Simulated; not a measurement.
The relaxed structure here is a generated cell of Mg: the first start was made by placing the elements on the sites of a structure type, and the end was not matched to a known phase here, so it may be hypothetical. Known forms of Mg include space group No. 194.

The end point of a relaxation of Mg. Space group Fm-3m (No. 225), fcc (Cu type). The numbers are results of PBEsol (plane waves to 420 eV, PAW, scalar-relativistic), not measurements.

```cif
data_Mg
_chemical_formula_sum 'Mg1'
_space_group_name_H-M_alt 'P 1'
_space_group_IT_number 1
_cell_length_a 3.17760
_cell_length_b 3.17760
_cell_length_c 3.17760
_cell_angle_alpha 120.027
_cell_angle_beta 120.027
_cell_angle_gamma 89.953
loop_
_space_group_symop_operation_xyz
  'x, y, z'
loop_
_atom_site_label
_atom_site_type_symbol
_atom_site_fract_x
_atom_site_fract_y
_atom_site_fract_z
_atom_site_occupancy
Mg1 Mg 0.00000 0.00000 0.00000 1
```

- Volume per atom: 22.68 Å³
- Band gap: zero (metallic)
- Density of states at the Fermi level: about 0.51 states/eV/atom (0.05 eV Fermi–Dirac broadening, 20×20×20 k-mesh)
- Shortest distances: Mg–Mg 3.18 Å
- k-mesh: 20×20×20

No spin polarisation in the result.

The run could not lose the symmetry of its start: the end is stationary, and may be a saddle point rather than a minimum.

It was reached from a disturbed copy of a P6/mmm (No. 191) cell (AFLOW prototype A_hP1_191_a (A_f, as in Sn)), against which it lies -0.22 eV/atom.
